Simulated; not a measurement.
A starting guess for La₂WN₄:

```
CELL_PARAMETERS angstrom
     -2.04119     2.04119     7.15104
      2.04119    -2.04119     7.15104
      2.04119     2.04119    -7.15104
ATOMIC_POSITIONS crystal
  W  0.00000 0.00000 0.00000
  La 0.36075 0.36075 0.00000
  La 0.63925 0.63925 0.00000
  N  0.50000 0.00000 0.50000
  N  0.00000 0.50000 0.50000
  N  0.18240 0.18240 0.00000
  N  0.81760 0.81760 0.00000
```

Spin-polarised; directions of the starting spins, atom by atom: ↑ 0 0 0 0 0 0.

Task: What pressure and largest force component does PBE in a plane-wave PAW code find here?

Result: -19.5 GPa and 2.33 eV/Å.

Task: Cell and atoms are relaxed under the start's symmetry. What changes?

Result: The volume shrinks by 14.6 % and the energy changes by -395 meV/atom; space group I4/mmm. Structure at the end of this first relaxation, on an 8×8×8 k-mesh:
```
CELL_PARAMETERS angstrom
     -1.99736     1.99736     6.38017
      1.99736    -1.99736     6.38017
      1.99736     1.99736    -6.38017
ATOMIC_POSITIONS crystal
  W  0.00000 0.00000 0.00000
  La 0.35465 0.35465 0.00000
  La 0.64535 0.64535 0.00000
  N  0.50000 0.00000 0.50000
  N  0.00000 0.50000 0.50000
  N  0.16301 0.16301 0.00000
  N  0.83699 0.83699 0.00000
```

The start of the workflow was typed in or built on a structure type; neither database checked (COD, Materials Project) lists it. Whether it is the stable phase at ambient conditions was not checked. The cell was relaxed with PBE under the symmetry of its start; whether a distortion lowers the energy is not shown. The workflow began spin-polarised and lost its moments. The result is non-magnetic; only W was given a starting moment, and the cell holds one W atom, so antiferromagnetic order between W atoms was not tried. Scalar-relativistic: spin–orbit coupling is off unless named, which matters more the heavier the elements.

Potentials: the earlier of the program's two PAW sets.
